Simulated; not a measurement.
MgGa2O4 (spinel, Fd-3m), DFT-PBEsol with PAW potentials. The conduction-band minimum lies at Γ, with 1 equivalent valley. Second derivatives d²E/dk² of the lowest band at one valley (eV·Å²), along Cartesian directions:

| direction | d²E/dk² |
|---|---|
| [100] | 26.92 |
| [010] | 26.92 |
| [001] | 26.92 |
| [110] | 26.92 |
| [101] | 26.92 |
| [011] | 26.92 |

**Question.** Find the principal effective masses, the density-of-states mass and the conductivity mass.

**Answer.** Off-diagonal terms follow from H_xy = H[110] − (H_xx + H_yy)/2, and m*/mₑ = 7.620 eV·Å² over each eigenvalue: 0.28, 0.28, 0.28. One valley's DOS mass (m₁m₂m₃)^(1/3) = 0.28, conductivity mass 3/(Σ 1/mᵢ) = 0.28 mₑ.

**Question.** What effective density of states Nc follows at 300 K for parabolic valleys?

**Answer.** Nc = 2.509e19 × 1 × (0.28)^(3/2) ≈ 3.7e18 cm⁻³.

**Question.** With the computed static dielectric constant 10.2 (mean of the diagonal), estimate a hydrogenic donor's binding energy and radius.

**Answer.** E = 13.606 eV × 0.28/10.2² ≈ 37 meV; a = 0.529 Å × ε/m* ≈ 19 Å. Semilocal masses tend to be too small where the gap is.

The cell was relaxed with PBEsol under the symmetry of its start; of distortions, only those at the zone centre were tested. Spin–orbit coupling is left out wherever it is not named.

Potentials: the later of the program's two PAW sets.
